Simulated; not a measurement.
Unnamed-code input:

Unnamed-code input:
```yaml
crystal:
  lattice:
    - [3.4115112826, 0.0, 0.0]
    - [-1.7057556413, 2.954455436, 0.0]
    - [0.0, 0.0, 5.6244573646]
  atoms:
    - { symbol: Be, position: [0.3333333333, 0.6666666667, 0.9994617258] }
    - { symbol: S, position: [0.6666666667, 0.3333333333, 0.1255382742] }
    - { symbol: Be, position: [0.6666666667, 0.3333333333, 0.4994617258] }
    - { symbol: S, position: [0.3333333333, 0.6666666667, 0.6255382742] }
kpoints:
  mp_grid: { grid: [9, 9, 5] }
  band_path:
    path:
      - [[0.0, 0.0, 0.0], [0.5, 0.0, 0.0], [0.3333333333, 0.3333333333, 0.0], [0.0, 0.0, 0.0], [0.0, 0.0, 0.5], [0.5, 0.0, 0.5], [0.3333333333, 0.3333333333, 0.5], [0.0, 0.0, 0.5]]  # Γ-M-K-Γ-A-L-H-A
      - [[0.5, 0.0, 0.5], [0.5, 0.0, 0.0]]  # L-M
      - [[0.3333333333, 0.3333333333, 0.5], [0.3333333333, 0.3333333333, 0.0]]  # H-K
      - [VBM, CBM]
    npoints: 12
basis: { xc_grid: 2 }
hamiltonian:
  xc: pbesol
  pseudopotentials: { paw: { folder: ./paw }, kind: paw }
scf:
  n_extra_bands: 8
  convergence: { dr2_threshold: 0.0000000001 }
  occupations: { method: fixed }
checkpoint: { write: static.run }
output:
  forces: true
  stress: true
  eigenvalues: true
  cutoff_correction: 700 eV
  dos:
    e_range: [-15.0, 12.0]
    de: 0.05
    nscf_kmesh: { grid: [14, 14, 8] }
    projected: { site_lists: { cell: [Be, S] } }
```

Output (shortened):

```
Pseudopotentials: kind: paw
Pseudopotential: Be, paw, valence charge 2
Pseudopotential: S, paw, valence charge 6
Functional definition: PBEsol
Crystal: 4 atoms, lattice volume = 56.690 Å³
Basis set: ecut = 420 eV, 1099 PW (Γ), exchange–correlation on 48×48×80 points (8 copies of the dense FFT grid, shifted against one another)
Bands: 16, of which v1, the nominal top of the filled ones, is band 8 counted from 1 (7 counted from 0)
Symmetry: 12 space group operations
Space group: P63mc (ITA 186), of the structure as read, at distance tolerance 3.8e-5 Å
k-points: 36 of 405 (time reversal used)
PAW frozen core: Be, regenerated for the run's functional, and the local potential with it
PAW frozen core: S, regenerated for the run's functional, and the local potential with it
Initial density: superposition of atomic densities (chi_scale 0.1, normalization cell, long waves kept (reshape's long-wave potential 0.00 eV rms))
Initial wavefunctions: pseudopotential atomic-orbital guess
Eigensolver: davidson
Functional: x = pbesol(κ = 0.804, μ = 0.12345679012345678), c = pbesol(β = 0.046)
SCF iter   1: F=—  HF=-1955.182601 eV  |F-HF|=—  |Δ(HF+E_count)|=         —  Δρ=4.29e-2  dr2=9.78e-1  ethr=3.10e-3  ⟨swp⟩=5.6  Hψ=3262  notcnv=0  defer=188
all-band conjugate gradients solve this SCF's bands
preconditioner: auto → none
SCF iter   2: F=—  HF=-1954.903896 eV  |F-HF|=—  |Δ(HF+E_count)|=   2.79e-1  Δρ=1.86e-2  dr2=1.55e-1  ethr=3.10e-3  ⟨swp⟩=3.0  Hψ=1165  notcnv=0  defer=208
SCF iter   3: F=—  HF=-1954.868647 eV  |F-HF|=—  |Δ(HF+E_count)|=   3.52e-2  Δρ=3.36e-3  dr2=9.56e-3  ethr=9.66e-4  ⟨swp⟩=3.0  Hψ=837  notcnv=0  defer=209
SCF iter   4: F=—  HF=-1954.865821 eV  |F-HF|=—  |Δ(HF+E_count)|=   2.83e-3  Δρ=9.25e-4  dr2=3.52e-4  ethr=5.98e-5  ⟨swp⟩=2.0  Hψ=785  notcnv=0  defer=212
SCF iter   5: F=—  HF=-1954.865901 eV  |F-HF|=—  |Δ(HF+E_count)|=   7.99e-5  Δρ=2.03e-4  dr2=2.90e-5  ethr=2.20e-6  ⟨swp⟩=2.0  Hψ=845  notcnv=0  defer=212
SCF iter   6: F=—  HF=-1954.865879 eV  |F-HF|=—  |Δ(HF+E_count)|=   2.23e-5  Δρ=3.56e-5  dr2=9.02e-7  ethr=1.81e-7  ⟨swp⟩=2.8  Hψ=831  notcnv=0  defer=89
SCF iter   7: F=—  HF=-1954.865879 eV  |F-HF|=—  |Δ(HF+E_count)|=   3.99e-7  Δρ=2.99e-6  dr2=1.89e-9  ethr=5.64e-9  ⟨swp⟩=2.6  Hψ=899  notcnv=0  defer=84
SCF iter   8: F=-1954.865879 eV  HF=-1954.865879 eV  |F-HF|=2.73e-11  |Δ(HF+E_count)|=   3.61e-9  Δρ=3.90e-7  dr2=9.09e-11  ethr=1.00e-12  ⟨swp⟩=13.0  Hψ=4188  notcnv=0
SCF 1 converged in 8 iterations: F = -1954.865879 eV  dr2 = 9.09e-11
NSCF: frozen V_eff on 28 k-points
NSCF: frozen V_eff on 28 k-points
NSCF: frozen V_eff on 28 k-points
NSCF: frozen V_eff on 22 k-points
NSCF: frozen V_eff on 11 k-points
NSCF: frozen V_eff on 14 k-points
NSCF: frozen V_eff on 8 k-points
NSCF: frozen V_eff on 6 k-points
NSCF: frozen V_eff on 3 k-points
NSCF: frozen V_eff on 124 k-points
NSCF: frozen V_eff on 120 k-points
SCF converged after 8 iterations
Free energy (F): -1954.865879 eV
Harris-Foulkes:  -1954.865879 eV  (|F-HF|=2.73e-11)
Internal energy: -1954.865879 eV  (E = F + TS)
E sigma→0 (E₀):  -1954.865879 eV
Estimated correction to a cutoff of 700 eV: -0.001515 eV
Fermi energy:    5.468835 eV
--- Per-component energies (eV) ---
  E_band       = 2.738138
  E_kinetic    = 254.684382
  E_local      = -239.063136  (includes V_loc(G=0)·N_el)
  E_nonlocal   = 76.576583
  E_hartree    = 70.355058
  E_xc         = -217.470994
  E_vxc        = -207.938652  (∫ρ·V_xc dr)
  E_paw        = -1297.737155  (= ΣΔE_a)
  E_vpaw       = -22.231130  (= ΣTr[D̂ρ^β])
  E_aug_tail   = -0.000001  (compensation charges beyond the density's cutoff)
  E_ewald      = -602.353577
  E_core_change = 0.142961  (= ΣΔE_core)
  E_smearing   =  0.000000  (= −TS)
  E_closure    =  0.000000  (closes the sum)
  Σ components = -1954.865879   (vs F -1954.865879, Δ=0.00e0)
  [band-id]    e_kinetic+e_local+e_nonlocal+2·e_hartree+e_vxc+e_vpaw+e_augmentation_tail = 2.738163   (vs E_band 2.738138, Δ=2.50e-5)
--- Forces (eV/Å), atoms counted from 1 ---
  atom   1  Be     0.00000000     0.00000000    -0.00012054
  atom   2  S      0.00000000     0.00000000     0.00012197
  atom   3  Be     0.00000000     0.00000000    -0.00012054
  atom   4  S      0.00000000     0.00000000     0.00012197
  max |Σ_I F_I| component: 2.86e-6 eV/Å
--- Stress (GPa, compression-positive) ---
        0.001997       0.000000       0.000000
        0.000000       0.001997       0.000000
        0.000000       0.000000       0.003249
  P = ⅓ Tr σ = 0.0024 GPa (0.024 kbar)
  The stress holds the Pulay correction. Without it, at fixed plane waves, as pw.x and ABINIT print it: P = -0.0161 GPa
  The stress includes an estimate of the error left by incomplete SCF convergence (largest component  0.0000 GPa; it does not cover the PAW one-centre terms).
--- Band table (eV; the first three rows and the last of 36) ---
  k-point 0: bands = ["-8.3909", "-6.7621", "-0.5546", "4.2972", "4.2972", "5.3022", "5.4688", "5.4688", "10.5190", "10.8254", "10.8254", "10.9128", "11.4777", "12.8161", "12.8161", "15.8809"]
  k-point 1: bands = ["-8.2762", "-6.9837", "-0.0721", "4.3911", "4.3911", "4.4751", "5.3337", "5.3337", "10.5686", "10.9525", "10.9525", "11.1021", "11.9972", "12.5226", "12.5226", "16.3329"]
  k-point 2: bands = ["-7.9485", "-7.4684", "1.1726", "2.8235", "4.6515", "4.6515", "5.0084", "5.0084", "10.7146", "10.9299", "11.3297", "11.3297", "11.9086", "11.9086", "13.5914", "15.3707"]
  k-point 35: bands = ["-6.2781", "-6.2781", "0.5179", "0.5179", "0.9457", "1.5315", "3.7003", "3.7003", "10.9852", "10.9852", "11.0285", "12.9659", "14.7154", "14.7154", "15.6282", "16.0168"]
  band table: 16 of 16 bands, residual norms ≤ 1.0e-3 eV
```

Cost: about 15 core-seconds (a rough figure) on shared cores.

Space group P6_3mc (wurtzite). The start of the workflow was typed in or built on a structure type; neither database checked (COD, Materials Project) lists it. COD files the formula under space group No. 216, so this cell is another polymorph or a model. Its standing as an ambient phase is unchecked. The cell was relaxed with PBEsol under the symmetry of its start; phonons on a q-mesh show no instability.

Potentials: the earlier of the program's two PAW sets. The files were generated under PBE; for other functionals the program regenerates the frozen cores, and for LDA and PBEsol the local potential too.

The unnamed code is a plane-wave DFT program.
